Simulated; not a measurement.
Nb₂AlB₂ in space group Cmmm (No. 65; Al on 2a, Nb on 4j, B on 4i) at seven volumes, the unnamed program at the r²SCAN level (PAW), shape and atoms relaxed at each. One row is withheld.

| V (Å³/atom) | P (GPa) |
|---|---|
| 11.011 | 23.61 |
| 11.374 | 14.44 |
| 11.737 | 6.64 |
| 12.100 | -0.01 |
| 12.463 | -5.65 |
| 12.826 | -10.19 |
| 13.189 | ? |

Q: Fit the shown pressures and predict the withheld one.

A: Third-order Birch–Murnaghan: P = (3/2)B₀(x^(7/2) − x^(5/2))[1 + (3/4)(B′ − 4)(x − 1)] with x = (V₀/V)^(2/3). Least squares on the six rows gives V₀ = 12.101 Å³/atom, B₀ = 201.5 GPa, B′ = 4.60. At V = 13.189, x = 0.9442 and P = -14.24 GPa. The run itself gave -13.72 GPa.

The start of the workflow was typed in or built on a structure type; neither database checked (COD, Materials Project) lists it. Its standing as an ambient phase is unchecked. The cell was relaxed with r²SCAN under the symmetry of its start; its stability against distortions is not shown here. No spin polarisation was allowed.

Potentials: the earlier of the program's two PAW sets. The files were generated under PBE; for other functionals the program regenerates the frozen cores, and for LDA and PBEsol the local potential too.
